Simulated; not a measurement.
**RbSrCl₃: kick along a soft mode, then relaxed**

All numbers below come from an electronic-structure code, DFT PBE, scalar-relativistic, plane waves, PAW. Cutoff 420 eV, Γ-centred 4×4×4 k-points, Gaussian smearing of 0.05 eV. No spin polarisation. Energies are free energies at this smearing, counted from the undisturbed cell; pressure is positive in compression.

Reference structure (relaxed at this level; it needn't be the usual structure):

```yaml
crystal:
  lattice:
    - [5.69630, 0.00000, 0.00000]
    - [0.00000, 5.69630, 0.00000]
    - [0.00000, 0.00000, 5.69630]
  atoms:
    - { symbol: Rb, position: [0.50000, 0.50000, 0.50000] }
    - { symbol: Sr, position: [0.00000, 0.00000, 0.00000] }
    - { symbol: Cl, position: [0.50000, 0.00000, 0.00000] }
    - { symbol: Cl, position: [0.00000, 0.50000, 0.00000] }
    - { symbol: Cl, position: [0.00000, 0.00000, 0.50000] }
```

The atoms are moved along a zone-centre mode of 37i cm⁻¹ (Å):

```tsv
atom	ux	uy	uz
Rb1	0.087	0.087	0.087
Sr2	-0.017	-0.017	-0.017
Cl3	-0.024	-0.071	-0.071
Cl4	-0.071	-0.024	-0.071
Cl5	-0.071	-0.071	-0.024
```

Cell and atoms are then relaxed.

Task: Does the relaxation return to the undisturbed structure?

Result: No. It ends 6.9 meV/atom below it. The final space group reads R3m (tolerance 0.01 Å) and the volume changes by 1.43 %.

Final structure:

```
Rb Sr Cl
1.0
     5.72395    0.05673    0.05673
     0.05673    5.72395    0.05673
     0.05673    0.05673    5.72395
Rb Sr Cl
1 1 3
Direct
  0.55221 0.55221 0.55221
  0.99312 0.99312 0.99312
  0.49098 0.97335 0.97335
  0.97335 0.49098 0.97335
  0.97335 0.97335 0.49098
```

The relaxation, step by step (energy from the first step; small jumps at an unchanged geometry come where the plane waves are selected anew for the new cell):

```
step  ΔE (meV/atom) largest force component (eV/Å) pressure (GPa)
   1            0.0                           0.033            0.00
   2           -0.2                           0.032            0.00
   3           -2.6                           0.049            0.06
   4           -3.9                           0.084            0.19
   5           -5.1                           0.038            0.01
   6           -5.3                           0.001            0.00
   7           -5.3                           0.001            0.00
```

Frames along the relaxation (Å, eV/Å):

```xyz
5
Lattice="5.696 0.000 0.000 0.000 5.696 0.000 0.000 0.000 5.696" Properties=species:S:1:pos:R:3:forces:R:3 pbc="T T T" step=1
Rb    2.935    2.935    2.935    0.033    0.033    0.033
Sr   -0.017   -0.017   -0.017   -0.008   -0.008   -0.008
Cl    2.824   -0.071   -0.071   -0.005   -0.011   -0.011
Cl   -0.071    2.824   -0.071   -0.011   -0.005   -0.011
Cl   -0.071   -0.071    2.824   -0.011   -0.011   -0.005
5
Lattice="5.697 0.002 0.002 0.002 5.697 0.002 0.002 0.002 5.697" Properties=species:S:1:pos:R:3:forces:R:3 pbc="T T T" step=2
Rb    2.947    2.947    2.947    0.032    0.032    0.032
Sr   -0.022   -0.022   -0.022   -0.004   -0.004   -0.004
Cl    2.820   -0.070   -0.070    0.002   -0.015   -0.015
Cl   -0.070    2.820   -0.070   -0.015    0.002   -0.015
Cl   -0.070   -0.070    2.820   -0.015   -0.015    0.002
5
Lattice="5.703 0.024 0.024 0.024 5.703 0.024 0.024 0.024 5.703" Properties=species:S:1:pos:R:3:forces:R:3 pbc="T T T" step=3
Rb    3.088    3.088    3.088    0.019    0.019    0.019
Sr   -0.056   -0.056   -0.056    0.049    0.049    0.049
Cl    2.792   -0.086   -0.086    0.010   -0.039   -0.039
Cl   -0.086    2.792   -0.086   -0.039    0.010   -0.039
Cl   -0.086   -0.086    2.792   -0.039   -0.039    0.010
5
Lattice="5.713 0.048 0.048 0.048 5.713 0.048 0.048 0.048 5.713" Properties=species:S:1:pos:R:3:forces:R:3 pbc="T T T" step=4
Rb    3.236    3.236    3.236   -0.037   -0.037   -0.037
Sr   -0.074   -0.074   -0.074    0.084    0.084    0.084
Cl    2.782   -0.117   -0.117   -0.010   -0.019   -0.019
Cl   -0.117    2.782   -0.117   -0.019   -0.010   -0.019
Cl   -0.117   -0.117    2.782   -0.019   -0.019   -0.010
5
Lattice="5.720 0.048 0.048 0.048 5.720 0.048 0.048 0.048 5.720" Properties=species:S:1:pos:R:3:forces:R:3 pbc="T T T" step=5
Rb    3.201    3.201    3.201    0.003    0.003    0.003
Sr   -0.048   -0.048   -0.048    0.038    0.038    0.038
Cl    2.806   -0.121   -0.121   -0.023   -0.009   -0.009
Cl   -0.121    2.806   -0.121   -0.009   -0.023   -0.009
Cl   -0.121   -0.121    2.806   -0.009   -0.009   -0.023
5
Lattice="5.724 0.057 0.057 0.057 5.724 0.057 0.057 0.057 5.724" Properties=species:S:1:pos:R:3:forces:R:3 pbc="T T T" step=6
Rb    3.224    3.224    3.224    0.000    0.000    0.000
Sr   -0.040   -0.040   -0.040   -0.001   -0.001   -0.001
Cl    2.807   -0.126   -0.126    0.001    0.000    0.000
Cl   -0.126    2.807   -0.126    0.000    0.001    0.000
Cl   -0.126   -0.126    2.807    0.000    0.000    0.001
5
Lattice="5.724 0.057 0.057 0.057 5.724 0.057 0.057 0.057 5.724" Properties=species:S:1:pos:R:3:forces:R:3 pbc="T T T" step=7
Rb    3.224    3.224    3.224    0.000    0.000    0.000
Sr   -0.040   -0.040   -0.040   -0.001   -0.001   -0.001
Cl    2.807   -0.126   -0.126    0.001    0.000    0.000
Cl   -0.126    2.807   -0.126    0.000    0.001    0.000
Cl   -0.126   -0.126    2.807    0.000    0.000    0.001
```


Cost: 1 run of about 0.59 core-minutes, on AMD EPYC 7B13 (Zen 3) (shared hosts).